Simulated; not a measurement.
**Property card for CaCu$_{5}$**

CaCu5:
Space group P6/mmm (No. 191); a = 5.1238 Å, b = 5.1238 Å, c = 4.0462 Å, α = 90.00°, β = 90.00°, γ = 120.00°

```tsv
atom	site	symmetry	x	y	z
Ca	1a	6/mmm	0.0000	0.0000	0.0000
Cu	2c	-6m2	0.3333	0.6667	0.0000
Cu	3g	mmm	0.5000	0.5000	0.5000
```

Space group P6/mmm (No. 191); conventional cell a = b = 5.1238 Å, c = 4.0462 Å, α = β = 90.00°, γ = 120.00°.

Method: PBE (plane waves, PAW). Structure relaxed to zero pressure with the same functional. Other levels are named where they apply.

**Cell and energy**

```
Quantity                                                       Value
-----------------------------------------------------  -------------
Volume per atom                                             15.33 Å³
Density                                                   6.46 g/cm³
Formation energy from the elements (no fitted shifts)  -0.13 eV/atom
```

**Electronic structure**

```
Quantity                                                                    Result
------------------------------------  --------------------------------------------
Electronic character                                             metallic (no gap)
Density of states at the Fermi level  0.40 states/eV per atom (mean over ±0.08 eV)
```

The first step of the workflow began from a Materials Project structure, measured or hypothetical; the Crystallography Open Database copy checked does not list it. Whether it is the stable phase at ambient conditions was not checked. The cell was relaxed with PBE under the symmetry of its start; whether a distortion lowers the energy is not shown. The run is not spin-polarised. Axis ratios of metals converge slowly with the k-mesh, so a and c are less sure than the volume. The references are the lowest solids computed at this level, not always the standard phases.

Potentials: the later of the program's two PAW sets.
